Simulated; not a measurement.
Formation energies in the Al–Se system, lowest calculated structure of each composition. These are PBEsol (plane waves to 420 eV, PAW, scalar-relativistic) values and carry that method's errors. Element references, the lowest calculated here: Al (Fm-3m), Se (P3₁21).

| phase | x(Se) | space group | E_f (eV/atom) |
|---|---|---|---|
| Al | 0.000 | Fm-3m | 0.00 |
| Al3Se2 | 0.400 | P-3m1 | -0.04 |
| AlSe | 0.500 | Pm-3m | -0.16 |
| Al2Se3 | 0.600 | Cc | -0.80 |
| AlSe2 | 0.667 | Ibam | -0.49 |
| Se | 1.000 | P3₁21 | 0.00 |

Question: Construct the convex hull: which compounds lie on it, and how far above it are the others?

Answer: For AlSe, Al3Se2, AlSe2 a lower structure may exist, so the energies are upper bounds and are not judged. On the hull: Al2Se3. AlSe 0.51; Al3Se2 0.50; AlSe2 0.18 eV/atom above.

Hull of the energies calculated here, no anion corrections, zero temperature, no zero-point energy; an uncalculated phase could lie lower. Values are rounded to 0.01 eV/atom. Not shown to be the ambient phase of their composition (a lower form may be missing, and a cell relaxed within its start's symmetry can be a saddle point): AlSe (Pm-3m), Al3Se2 (P-3m1), AlSe2 (Ibam). The compounds carry no spin polarisation.
